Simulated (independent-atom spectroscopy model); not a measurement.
Simulated without chemical shifts from Dirac-Slater cross sections, dipole angular factors and TPP-2M paths; analyser transmission is flat. The TPP-2M gap parameter is set to 0, which shortens the paths if the solid is an insulator. Listed are full shells bound by more than 14 eV, with kinetic energy above 150 eV and area above 1 % of the strongest (a doublet is listed only if both partners pass the cuts on binding and kinetic energy, and then whole if its stronger partner passes 1 %); Auger lines and the 2s levels of N, O and F are left out, and shallow levels are bands in real solids. Conditions: photon energy 1486.7 eV, 54.7° between source and analyser; density 6.696 g/cm³.

Problem. Every element of the compound shows at least one peak. Which elements are present, and in what ratio?

| binding energy (eV) | relative intensity |
| --- | --- |
| 16.6 | 1.9 |
| 24.5 | 0.68 |
| 85.4 | 15.8 |
| 92.5 | 10.7 |
| 99.2 | 2.7 |
| 99.8 | 1.4 |
| 149.7 | 4.6 |
| 182.0 | 9.7 |
| 229.0 | 3.0 |
| 290.0 | 3.1 |
| 333.1 | 100.0 |
| 342.4 | 78.0 |
| 532.0 | 43.6 |
| 675.2 | 54.2 |
| 712.1 | 34.7 |
| 966.4 | 18.4 |
| 1168.0 | 3.2 |
| 1330.0 | 2.4 |

In this model the signal per atom, relative to the largest, is 1.00 for the peak at 333.1, 0.0463 for the peak at 149.7, 0.109 for the peak at 532.0.

Solution. ThSiO₄. Assignments: 16.6 Th 6p3/2, 24.5 Th 6p1/2, 85.4 Th 5d5/2, 92.5 Th 5d3/2, 99.2 Si 2p3/2, 99.8 Si 2p1/2, 149.7 Si 2s, 182.0 Th 5p3/2, 229.0 Th 5p1/2, 290.0 Th 5s, 333.1 Th 4f7/2, 342.4 Th 4f5/2, 532.0 O 1s, 675.2 Th 4d5/2, 712.1 Th 4d3/2, 966.4 Th 4p3/2, 1168.0 Th 4p1/2, 1330.0 Th 4s. Intensity over signal per atom gives Th 100.0/1.00 ≈ 100, Si 4.6/0.0463 ≈ 100, O 43.6/0.109 ≈ 400, in the ratio 1 : 1 : 4.
